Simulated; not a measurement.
As2Pt:
```xyz
12
Lattice="6.0094 0.0000 0.0000 0.0000 6.0094 0.0000 0.0000 0.0000 6.0094" Properties=species:S:1:pos:R:3 pbc="T T T"
Pt     0.0000     0.0000     0.0000
Pt     3.0047     0.0000     3.0047
Pt     3.0047     3.0047     0.0000
Pt     0.0000     3.0047     3.0047
As     2.3073     2.3073     2.3073
As     0.6974     3.7021     5.3120
As     5.3120     0.6974     3.7021
As     3.7021     5.3120     0.6974
As     3.7021     3.7021     3.7021
As     5.3120     2.3073     0.6974
As     0.6974     5.3120     2.3073
As     2.3073     0.6974     5.3120
```

Plane-wave PAW r²SCAN gives a gap of 0.36 eV without spin–orbit coupling, maximum off the standard path, at k = (0.000, 0.357, 0.378) in fractions of the reciprocal vectors, minimum at R.

### Question
What happens when spin–orbit coupling is switched on?

### Answer
The gap goes up by 0.02 eV, to 0.38 eV; maximum off the standard path, at k = (0.000, 0.359, 0.378) in fractions of the reciprocal vectors, minimum at R. The small gap may have closed and reopened with inverted band order, as semilocal functionals often give for heavy narrow-gap crystals.

Space group Pa-3. The cell was relaxed with r²SCAN under the symmetry of its start. No spin polarisation was allowed.

Potentials: the later of the program's two PAW sets.
